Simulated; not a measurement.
AuI:
```xyz
8
Lattice="4.3126 0.0000 0.0000 0.0000 4.3126 0.0000 0.0000 0.0000 14.1248" Properties=species:S:1:pos:R:3 pbc="T T T"
Au     3.2344     1.0781    10.5936
Au     1.0781     1.0781     3.5312
Au     1.0781     3.2344    10.5936
Au     3.2344     3.2344     3.5312
I      0.0000     2.1563     8.4561
I      0.0000     2.1563     1.3937
I      2.1563     0.0000     5.6687
I      2.1563     0.0000    12.7311
```

Relaxed with r²SCAN+D4. Special points in fractions of this cell's reciprocal vectors: Γ (0.000, 0.000, 0.000); X (0.000, 0.500, 0.000); M (0.500, 0.500, 0.000); Z (0.000, 0.000, 0.500); R (0.000, 0.500, 0.500); A (0.500, 0.500, 0.500).

Problem. List the band energies nearest the valence-band maximum at these points for r²SCAN+D4 (plane waves, PAW).

Solution. In eV from the valence-band maximum; about four levels below and three above (degenerate sets whole), none deeper than 8.9 eV; points with the same levels are listed once.

```tsv
k	below	above
Γ	-0.95 -0.95 0.00 0.00	2.14 2.76 3.14
X	-1.16 -1.16 -1.12 -1.12	1.79 1.79 2.89 2.89
M	-0.99 -0.99 -0.31 -0.31	2.03 2.03 2.23 2.23
Z	-0.82 -0.82 -0.04 -0.04	2.52 2.52 3.28 3.28
R	-1.13 -1.13 -1.13 -1.13	2.33 2.33 2.33 2.33
A	-0.87 -0.87 -0.31 -0.31	2.37 2.37 2.38 2.38
```

Space group P4_2/ncm. The first step of the workflow began from a Materials Project structure, measured or hypothetical; the Crystallography Open Database files this formula in space group No. 138, but the cells were not matched. Whether it is the stable phase at ambient conditions was not checked. The r²SCAN+D4 relaxation kept the symmetry of its start; its stability against distortions is not shown here. Spin–orbit coupling is left out wherever it is not named.

Potentials: the later of the program's two PAW sets.
